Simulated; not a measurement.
**Computed properties of TaS₂**

TaS2:
```yaml
crystal:
  lattice:
    - [3.37010, 0.00000, 0.00000]
    - [-1.68505, 2.91860, 0.00000]
    - [0.00000, 0.00000, 6.01278]
  atoms:
    - { symbol: Ta, position: [0.00000, 0.00000, 0.00000] }
    - { symbol: S, position: [0.33333, 0.66667, 0.25226] }
    - { symbol: S, position: [0.66667, 0.33333, 0.74774] }
```

Space group P-3m1 (No. 164), CdI2 type; conventional cell a = b = 3.3701 Å, c = 6.0128 Å, α = β = 90.00°, γ = 120.00°.

Method: DFT-r²SCAN+D4 with PAW potentials. Geometry: relaxed at this level of theory. Other levels are named where they apply.

**Cell and energy**

```yaml
volume_per_atom: 19.71 Å³
density: 6.88 g/cm³
Formation energy from the elements (no fitted shifts): -115 kJ/mol of atoms
```

**Electronic structure**

```yaml
electronic_character: metallic (no gap)
Density of states at the Fermi level: 0.51 states/eV per atom (mean over ±0.08 eV)
Gap with spin–orbit coupling: none (metallic)
```

**Mechanics**

```yaml
Bulk modulus (Birch–Murnaghan fit): 31.4 GPa
Pressure derivative B′: 12.1
Elastic constants (relaxed ions, GPa): C11 = 173, C12 = 37.9, C13 = 9.5, C14 = -4.9, C33 = 39.1, C44 = 12.1
mechanical_stability: stable (all eigenvalues of C positive)
hill_bulk_and_shear_moduli: 43.8 and 30.4 GPa
Young's modulus: 74.2 GPa
Poisson's ratio: 0.22
debye_temperature_from_the_elastic_constants: 256 K
```

**Phonons**

```yaml
highest_zone_centre_frequency: 377 cm⁻¹
zone_centre_stability: no imaginary mode at Γ
```

**Charges**

```yaml
bader_charges: Ta +1.97, S -0.98 e
```

This is the undistorted 1T phase: the r²SCAN+D4 relaxation kept the symmetry of its start. Real 1T-TaS₂ distorts into a charge-density-wave superstructure at low temperature, which this one-formula cell can't hold and phonons at Γ alone can't reveal, so the electronic structure and stability given here are those of the undistorted cell. The run is not spin-polarised. With an odd number of electrons in the cell and no spin polarisation, the count alone makes it a metal. As this level gives no gap, shear constants depend on the k-mesh and smearing (Fermi–Dirac, 0.1 eV here). As this level gives no gap, phonon frequencies hold no LO–TO term and depend on the k-mesh and smearing (Fermi–Dirac, 0.1 eV here). The references are the lowest solids computed at this level, not always the standard phases. Spin–orbit coupling is left out wherever it is not named.

Potentials: the later of the program's two PAW sets.
